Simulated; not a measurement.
Given:

TiTe₂:
```cif
data_Te2Ti
_chemical_formula_sum 'Ti1 Te2'
_space_group_name_H-M_alt 'P 1'
_space_group_IT_number 1
_cell_length_a 3.69807
_cell_length_b 3.69807
_cell_length_c 6.38254
_cell_angle_alpha 90.000
_cell_angle_beta 90.000
_cell_angle_gamma 120.000
loop_
_space_group_symop_operation_xyz
  'x, y, z'
loop_
_atom_site_label
_atom_site_type_symbol
_atom_site_fract_x
_atom_site_fract_y
_atom_site_fract_z
_atom_site_occupancy
Ti1 Ti 0.00000 0.00000 0.00000 1
Te1 Te 0.66667 0.33333 0.27112 1
Te2 Te 0.33333 0.66667 0.72888 1
```

This is the PBE+D3(BJ)-relaxed structure.

Task: All from the unnamed program at the PBE+D3(BJ) level (PAW), unless another level is named. Predict the electronic character.

Result: metallic (no gap).

Task: What about the formation energy from the elements (no fitted shifts)?

Result: -697 meV/atom.

Task: What about the density of states at the Fermi level?

Result: 0.49 states/eV per atom (mean over ±0.08 eV).

Task: Predict the gap with spin–orbit coupling.

Result: none (metallic).

Space group P-3m1 (CdI2 type). Symmetry was held in the PBE+D3(BJ) relaxation. The run is not spin-polarised. The references are the lowest solids computed at this level, not always the standard phases. Scalar-relativistic: spin–orbit coupling is off unless named, which matters more the heavier the elements.

Potentials: the later of the program's two PAW sets.
